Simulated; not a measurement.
The cell whose phonons are given is a generated cell of SiNi: the first start was made by placing the elements on the sites of a structure type, and the end was not matched to a known phase here, so it may be hypothetical. Known forms of SiNi include space group No. 62.

Phonons of a relaxed structure of SiNi by density-functional perturbation theory (low response-accuracy setting, no LO–TO term) at Γ and zone-boundary points with q components 0 or ½ of the primitive reciprocal vectors. Calculation: PBEsol (plane waves to 420 eV, PAW, scalar-relativistic). Γ-centred k-mesh 18×18×18, Fermi–Dirac smearing 0.05 eV. The values are rounded to 5 cm⁻¹; in metals and narrow-gap cells they move by 10 % and more with mesh and smearing.

```
CELL_PARAMETERS angstrom
      0.00000     2.34152     2.34152
      2.34152     0.00000     2.34152
      2.34152     2.34152     0.00000
ATOMIC_POSITIONS crystal
  Si 0.00000 0.00000 0.00000
  Ni 0.50000 0.50000 0.50000
```

Space group Fm-3m (No. 225), rock salt type.

```
q            wavenumbers (cm⁻¹; i marks imaginary)
-----------  -------------------------------------
Γ                                 0 (×3), 240 (×3)
L (½, 0, 0)           125, 130 (×2), 280 (×2), 285
X (½, ½, 0)         330i, 150i (×2), 255 (×2), 300
```

Question: What do these wavenumbers say about the structure?

Answer: It is dynamically unstable: imaginary modes at X (½, ½, 0) (330i cm⁻¹).

Question: The atoms are displaced along the most unstable mode at X (½, ½, 0) (largest move 0.15 Å) and cell and atoms are relaxed. What results?

Answer: The pattern moves Si by 1.00, Ni by 0.62 (largest amplitude of each element, relative to the largest of all) and lowers the symmetry to P4/nmm (No. 129) in a cell of 4 atoms. On relaxation it does not go back: it reaches P4/nmm (No. 129), 0.51 eV/atom below the parent; volume -11.7 %.

SiNi has the tetragonal space group P4/nmm, origin choice 1 (No. 129), Pearson symbol tP4. Cell: a = b = 3.117 Å, c = 4.667 Å, α = β = γ = 90.00°. Si on 2c is coordinated by 6 Ni at 2.331–2.370 Å. Ni on 2c is coordinated by 6 Si at 2.331–2.370 Å and 4 Ni at 2.644 Å. (Neighbours: up to the widest gap in distance over summed covalent radii, below 1.35, at either atom; cation-cation and far metal-metal contacts left out.)

No spin polarisation in the result. A magnetic state may lie lower.
